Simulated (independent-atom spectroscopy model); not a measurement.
Calculated thin-foil intensities (RBEB ionisation, xraylib yields and rates) for an ideal detector. Only a fixed set of main lines is modelled (Kα, Kβ; from Sc Lℓ, Lη, Lα, Lβ1-4,6,15, Lγ1-3; from Gd Mα and Mβ, which are rough), and Siegbahn partners within 80 eV are merged at their weighted mean. Lines under 0.5 % are left out. Conditions: 200 keV beam, spectrum up to 40 keV.

Question: Every element of the compound shows at least one peak. Which elements are present, and in what ratio?

```
energy (keV)  relative intensity
       0.525                90.2
       0.743                 6.9
       0.760                 1.8
       0.851                93.4
       0.868                25.7
       0.940                 5.0
       1.041                31.1
       7.472               100.0
       8.265                13.6
```

In this model the signal per atom, relative to the largest, is 0.526 for the peak at 0.525, 1.00 for the peak at 7.472, 0.725 for the peak at 1.041.

Answer: Na₃Ni₇O₁₂. Assignments: 0.525 O Kα1,2, 0.743 Ni Lℓ, 0.760 Ni Lη, 0.851 Ni Lα1,2, 0.868 Ni Lβ1, 0.940 Ni Lβ3,4, 1.041 Na Kα1,2, 7.472 Ni Kα1,2, 8.265 Ni Kβ1,3. Intensity over signal per atom gives O 90.2/0.526 ≈ 170, Ni 100.0/1.00 ≈ 100, Na 31.1/0.725 ≈ 43, in the ratio 12 : 7 : 3.
